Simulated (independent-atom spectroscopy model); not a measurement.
Simulated: angle-resolved photoelectron peak ratio of a uniform film on a substrate, with effective attenuation lengths from TPP-2M inelastic mean free paths (nominal band gaps) corrected for elastic scattering by the single-scattering albedo, Dirac-Hartree-Slater cross sections, magic-angle geometry in the dipole approximation. Angles are from the surface normal. Film W (19.24 g/cm³) on SrTiO₃ (5.12 g/cm³), photon energy 5414.7 eV, peaks W 3d5/2 (film) and Ti 1s (substrate).

Attenuation lengths: 3.14 nm for the film peak in the film, 0.643 nm for the substrate peak in the film and 0.856 nm in the substrate.

Question: The model is R = R∞·[1 − exp(−d/(L_f cos θ))]/exp(−d/(L_s cos θ)), with L_f and L_s the lengths of the film and substrate peaks in the film, and R∞ = 10.81 the ratio of the two bulk signals. How thick is the film?

| emission angle (°) | film/substrate ratio |
| --- | --- |
| 0 | 10.7 |
| 10 | 11.0 |
| 20 | 12.3 |
| 30 | 14.9 |
| 40 | 20.4 |
| 45 | 25.3 |
| 50 | 33.2 |
| 55 | 47.1 |

Answer: d = 0.89 nm. At normal emission 1 − exp(−d/L_f) = 0.247 and exp(−d/L_s) = 0.250, which gives R ≈ 10.7.
